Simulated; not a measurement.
MnS: collinear spin orders tried at one geometry (relaxed with r²SCAN), each a single point on a coarse k-mesh and not all checked for lower states; spin gives the starting moment in μB.

A:
```yaml
crystal:
  lattice:
    - [0.00000, 2.60984, 2.60984]
    - [2.60984, 0.00000, 2.60984]
    - [2.60984, 2.60984, 0.00000]
  atoms:
    - { symbol: Mn, position: [0.00000, 0.00000, 0.00000], spin: 4.7 }
    - { symbol: S, position: [0.50000, 0.50000, 0.50000], spin: 0.3 }
```

B:
```yaml
crystal:
  lattice:
    - [3.69087, 0.00000, 0.00000]
    - [0.00000, 3.69087, 0.00000]
    - [0.00000, 0.00000, 5.21968]
  atoms:
    - { symbol: Mn, position: [0.00000, 0.00000, 0.00000], spin: 4.7 }
    - { symbol: S, position: [0.00000, 0.00000, 0.50000], spin: 0.3 }
    - { symbol: Mn, position: [0.50000, 0.50000, 0.50000], spin: -4.7 }
    - { symbol: S, position: [0.50000, 0.50000, 0.00000], spin: -0.3 }
```

C:
```yaml
crystal:
  lattice:
    - [1.84543, 1.06546, 6.02716]
    - [-1.84543, 1.06546, 6.02716]
    - [0.00000, -2.13092, 6.02716]
  atoms:
    - { symbol: Mn, position: [0.00000, 0.00000, 0.00000], spin: 4.7 }
    - { symbol: S, position: [0.75000, 0.75000, 0.75000], spin: 0.3 }
    - { symbol: Mn, position: [0.50000, 0.50000, 0.50000], spin: -4.7 }
    - { symbol: S, position: [0.25000, 0.25000, 0.25000], spin: -0.3 }
```

Task: Put the candidates in order of energy, lowest first, for r²SCAN (plane waves, PAW).

Result: C (0 meV/atom), B (40 meV/atom), A (54 meV/atom)

Largest site moments (Löwdin): A 4.69, B 4.66, C 4.56 μB.

Spins aside, all three cells describe the same undistorted rock salt structure (space group Fm-3m), which was held fixed for every order. The runs shown start from the moments given; the last run of the workflow is antiferromagnetic, chosen from 3 collinear starts compared on coarse meshes (ties went to the first, and starts can fall back to one state), not a proven ground state. No Hubbard U is applied.

Potentials: the later of the program's two PAW sets.
